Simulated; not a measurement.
KNdS₂:
```
CELL_PARAMETERS angstrom
      2.09301     1.20840     7.30275
     -2.09301     1.20840     7.30275
      0.00000    -2.41680     7.30275
ATOMIC_POSITIONS crystal
  K  0.00000 0.00000 0.00000
  Nd 0.50000 0.50000 0.50000
  S  0.23542 0.23542 0.23542
  S  0.76458 0.76458 0.76458
```
Starting moments (μB, in the order of the atoms K Nd S S): 0.0 3.1 -0.1 -0.1.

Relaxed with r²SCAN.

Problem. Which orbitals make up the states near the band edges in plane-wave PAW r²SCAN?

Solution. Top 1 eV of the valence band: S 3p 52 %, Nd 4f 43 %. Bottom 1 eV of the conduction band: Nd 4f 93 %. Projections are on Löwdin-orthogonalised atomic valence shells; empty p or d shells of many metals are not among them.

Problem. Tabulate the density of states.

Solution. States/eV per cell of 4 atoms, in 0.25 eV bins, energy from the valence-band maximum.

| E (eV) | total | Nd 4f | S 3p | Nd 5d |
|---|---|---|---|---|
| -7.87 | 0.00 | 0.00 | 0.00 | 0.00 |
| -7.62 | 0.00 | 0.00 | 0.00 | 0.00 |
| -7.37 | 0.00 | 0.00 | 0.00 | 0.00 |
| -7.12 | 0.00 | 0.00 | 0.00 | 0.00 |
| -6.87 | 0.00 | 0.00 | 0.00 | 0.00 |
| -6.62 | 0.00 | 0.00 | 0.00 | 0.00 |
| -6.37 | 0.00 | 0.00 | 0.00 | 0.00 |
| -6.12 | 0.00 | 0.00 | 0.00 | 0.00 |
| -5.87 | 0.00 | 0.00 | 0.00 | 0.00 |
| -5.62 | 0.00 | 0.00 | 0.00 | 0.00 |
| -5.37 | 0.00 | 0.00 | 0.00 | 0.00 |
| -5.12 | 0.00 | 0.00 | 0.00 | 0.00 |
| -4.87 | 0.00 | 0.00 | 0.00 | 0.00 |
| -4.62 | 0.00 | 0.00 | 0.00 | 0.00 |
| -4.37 | 0.00 | 0.00 | 0.00 | 0.00 |
| -4.12 | 0.00 | 0.00 | 0.00 | 0.00 |
| -3.87 | 0.00 | 0.00 | 0.00 | 0.00 |
| -3.62 | 0.00 | 0.00 | 0.00 | 0.00 |
| -3.37 | 0.00 | 0.00 | 0.00 | 0.00 |
| -3.12 | 0.00 | 0.00 | 0.00 | 0.00 |
| -2.87 | 0.00 | 0.00 | 0.00 | 0.00 |
| -2.62 | 0.10 | 0.00 | 0.06 | 0.02 |
| -2.37 | 1.73 | 0.01 | 1.15 | 0.36 |
| -2.12 | 4.53 | 0.06 | 3.15 | 0.78 |
| -1.87 | 3.29 | 0.05 | 2.39 | 0.48 |
| -1.62 | 6.65 | 0.10 | 4.96 | 1.20 |
| -1.37 | 7.60 | 0.27 | 5.66 | 1.45 |
| -1.12 | 7.97 | 0.61 | 6.15 | 0.89 |
| -0.87 | 4.83 | 0.93 | 3.42 | 0.29 |
| -0.62 | 7.16 | 1.38 | 5.35 | 0.22 |
| -0.37 | 10.10 | 5.85 | 3.94 | 0.14 |
| -0.12 | 6.04 | 3.92 | 1.92 | 0.08 |
| 0.13 | 0.00 | 0.00 | 0.00 | 0.00 |
| 0.38 | 0.00 | 0.00 | 0.00 | 0.00 |
| 0.63 | 0.00 | 0.00 | 0.00 | 0.00 |
| 0.88 | 0.00 | 0.00 | 0.00 | 0.00 |
| 1.13 | 0.00 | 0.00 | 0.00 | 0.00 |
| 1.38 | 0.00 | 0.00 | 0.00 | 0.00 |
| 1.63 | 0.00 | 0.00 | 0.00 | 0.00 |
| 1.88 | 6.29 | 5.99 | 0.12 | 0.11 |
| 2.13 | 5.22 | 4.63 | 0.40 | 0.11 |
| 2.38 | 0.49 | 0.40 | 0.07 | 0.01 |
| 2.63 | 1.31 | 1.26 | 0.01 | 0.03 |
| 2.88 | 2.74 | 2.63 | 0.02 | 0.07 |
| 3.13 | 4.32 | 3.36 | 0.09 | 0.70 |
| 3.38 | 10.52 | 9.27 | 0.22 | 0.80 |
| 3.63 | 3.86 | 2.39 | 0.27 | 0.98 |
| 3.88 | 2.95 | 0.71 | 0.22 | 1.73 |
| 4.13 | 2.19 | 0.63 | 0.13 | 1.26 |
| 4.38 | 9.34 | 7.68 | 0.22 | 1.16 |
| 4.63 | 4.17 | 2.49 | 0.26 | 1.14 |
| 4.88 | 2.57 | 0.46 | 0.26 | 1.43 |
| 5.13 | 2.45 | 0.17 | 0.25 | 1.47 |
| 5.38 | 3.02 | 0.11 | 0.30 | 1.81 |
| 5.63 | 3.74 | 0.08 | 0.32 | 2.41 |

Space group R-3m. The workflow started from an entry of the Crystallography Open Database (COD, 301 K). Whether it is the stable phase at ambient conditions was not checked. The r²SCAN relaxation kept the symmetry of its start; its stability against distortions is not shown here. Spin order of the final state: ferromagnetic, the only order run, not a proven ground state. The cell computed holds one magnetic atom, so no antiferromagnetic order was within reach. Caveat: open 4f shells can settle in a state that is not the lowest. Other orbital occupations within this spin state were not tried. No Hubbard U is applied. Spin–orbit coupling is left out wherever it is not named.

Potentials: the later of the program's two PAW sets.
